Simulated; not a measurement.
InAg2 (cubic Laves (MgCu2 type), space group No. 227) under volume change, plane-wave PAW PBE, scaled uniformly.

| V (Å³/atom) | E − E(relaxed) (meV/atom) | P (GPa) |
|---|---|---|
| 18.985 | ? | ? |
| 19.611 | 17.2 | 4.71 |
| 20.237 | 4.0 | 2.12 |
| 20.863 | 0.0 | 0.00 |
| 21.489 | 3.5 | -1.73 |
| 22.114 | ? | ? |
| 22.740 | 27.7 | -4.30 |

Task: Fill in the missing entries.

Result: 
- 18.985, E − E(relaxed) (meV/atom): 41.5
- 18.985, P (GPa): 7.86
- 22.114, E − E(relaxed) (meV/atom): 13.1
- 22.114, P (GPa): -3.14

Task: What does a third-order Birch–Murnaghan fit give for V₀, B₀ and B′?

Result: V₀ = 20.86 Å³/atom, B₀ = 63.7 GPa, B′ = 5.7.

Space group Fd-3m (cubic Laves (MgCu2 type)). The cell is a constructed one: a structure type filled with these elements; neither database checked (COD, Materials Project) lists it. Its standing as an ambient phase is unchecked. The cell was relaxed with PBE under the symmetry of its start; its stability against distortions is not shown here. The run is not spin-polarised.

Potentials: the earlier of the program's two PAW sets.
